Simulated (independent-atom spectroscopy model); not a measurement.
# Microprobe k-ratios of V₆O₁₃

Material: V₆O₁₃, density 3.927 g/cm³ (from a DFT-relaxed cell). k-ratios are calculated against notional pure-element standards by Monte Carlo with 8000 tracks; absorption is included, secondary fluorescence is not, and H to Be give no line. Absorption of lines under 1 keV comes from tables that are poor there, so their k-ratios are uncertain by tens of per cent; lines near an edge of the matrix are ill-defined too.

Input settings:

```yaml
task: "epma"
elements: ["V", "O"]
counts: [6, 13]
density: 3.927   # g/cm^3
beam_energy: 20.0   # keV
take_off_angle: 40   # deg
```

Beam 20 keV at normal incidence, take-off angle 40°.

```
line  mass share (%)  k-ratio  k / mass fraction  escaping fraction  mean depth (nm)
V Kα            59.5    0.543               0.91               0.97              670
O Kα            40.5   0.0672               0.17               0.08              840
```

Run: 0.97 s of CPU time on 1 thread of Intel(R) Xeon(R) Processor @ 2.60GHz (shared host), peak memory 0.87 GiB. The time includes the standards where they had not yet been cached.
